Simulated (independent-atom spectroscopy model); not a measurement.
## X-ray reflectivity of NiO / BaTiO₃ / GaAs

Simulated: specular X-ray reflectivity by Parratt recursion with Névot-Croce roughness and Henke factors; no beam divergence or background; θ is the grazing angle of incidence, not 2θ. Photon energy 10000 eV; layers from the top.

```
 layer  density (g/cm³)  thickness (nm)  roughness of its top (nm)
   NiO             6.13            4.86                       0.52
BaTiO₃             5.46             7.8                       0.14
  GaAs             5.32       substrate                       0.12
```

```csv
θ (°),log₁₀ R
0.1,-0.03
0.15,-0.05
0.2,-0.08
0.25,-0.30
0.3,-0.74
0.35,-1.17
0.4,-1.52
0.45,-1.72
0.5,-1.91
0.55,-2.17
0.6,-2.50
0.65,-2.83
0.7,-3.02
0.75,-3.14
0.8,-3.31
0.85,-3.55
0.9,-3.67
0.95,-3.60
1,-3.55
1.05,-3.61
1.1,-3.76
1.15,-3.95
1.2,-4.10
1.25,-4.17
1.3,-4.26
1.35,-4.48
1.4,-4.88
1.45,-5.45
1.5,-5.42
1.55,-5.16
1.6,-5.14
1.65,-5.28
1.7,-5.38
1.75,-5.27
1.8,-5.14
1.85,-5.12
1.9,-5.24
1.95,-5.50
2,-5.93
2.05,-6.35
2.1,-6.42
2.15,-6.49
2.2,-6.83
2.25,-7.00
2.3,-6.51
2.35,-6.23
2.4,-6.16
2.45,-6.27
2.5,-6.53
2.55,-6.78
```

The reflectivity stays below one half from 0.25° on. Away from its ends the grid shows 4 minima deeper than 0.02 in log₁₀ R, and log₁₀ R is -6.8 at 2.55°.
